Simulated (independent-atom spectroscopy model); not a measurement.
Microprobe k-ratios of Sr₃RhN₃

Material: Sr₃RhN₃, density 4.984 g/cm³ (from a DFT-relaxed cell). k-ratios are calculated against notional pure-element standards by Monte Carlo with 8000 tracks; absorption is included, secondary fluorescence is not, and H to Be give no line. Absorption of lines under 1 keV comes from tables that are poor there, so their k-ratios are uncertain by tens of per cent; lines near an edge of the matrix are ill-defined too.

Input settings:

```yaml
task: "epma"
elements: ["Sr", "Rh", "N"]
counts: [3, 1, 3]
density: 4.984   # g/cm^3
beam_energy: 5.0   # keV
take_off_angle: 40   # deg
```

Beam 5 keV at normal incidence, take-off angle 40°.

```tsv
line	mass share (%)	k-ratio	k / mass fraction	escaping fraction	mean depth (nm)
Sr Lα	64.5	0.605	0.94	0.96	49
Rh Lα	25.2	0.226	0.90	0.96	38
N Kα	10.3	0.0730	0.71	0.44	65
```

Run: 0.27 s of CPU time on 1 thread of Intel(R) Xeon(R) Processor @ 2.60GHz (shared host), peak memory 0.87 GiB. The time includes the standards where they had not yet been cached.
